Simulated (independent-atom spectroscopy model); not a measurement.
**X-ray reflectivity of SiC / Ru / GaN**

Model calculation of the specular X-ray reflectivity by Parratt recursion with Névot-Croce roughness and Henke factors; no beam divergence or background; θ is the grazing angle of incidence, not 2θ. Photon energy 17479.3 eV; layers from the top.

| layer | density (g/cm³) | thickness (nm) | roughness of its top (nm) |
| --- | --- | --- | --- |
| SiC | 2.98 | 1.69 | 0.47 |
| Ru | 11.59 | 24.5 | 0.26 |
| GaN | 6.15 | substrate | 0.84 |

(θ (°), log₁₀ R): (0.070, 0.00), (0.090, -0.01), (0.110, -0.01), (0.130, -0.01), (0.150, -0.01), (0.170, -0.02), (0.190, -0.04), (0.210, -0.14), (0.230, -0.89), (0.250, -0.97), (0.270, -1.75), (0.290, -1.33), (0.310, -1.90), (0.330, -2.25), (0.350, -1.89), (0.370, -2.25), (0.390, -2.98), (0.410, -2.47), (0.430, -2.51), (0.450, -3.12), (0.470, -3.28), (0.490, -2.92), (0.510, -3.08), (0.530, -3.69), (0.550, -3.61), (0.570, -3.34), (0.590, -3.50), (0.610, -3.98), (0.630, -3.89), (0.650, -3.67), (0.670, -3.78), (0.690, -4.09), (0.710, -4.05), (0.730, -3.88), (0.750, -3.95), (0.770, -4.15), (0.790, -4.14), (0.810, -4.04), (0.830, -4.09), (0.850, -4.22)

The reflectivity stays below one half from 0.23° on. Away from its ends the grid shows 8 minima deeper than 0.02 in log₁₀ R, and log₁₀ R is -4.2 at 0.85°. Above the critical angle this step would barely resolve the fastest fringes.
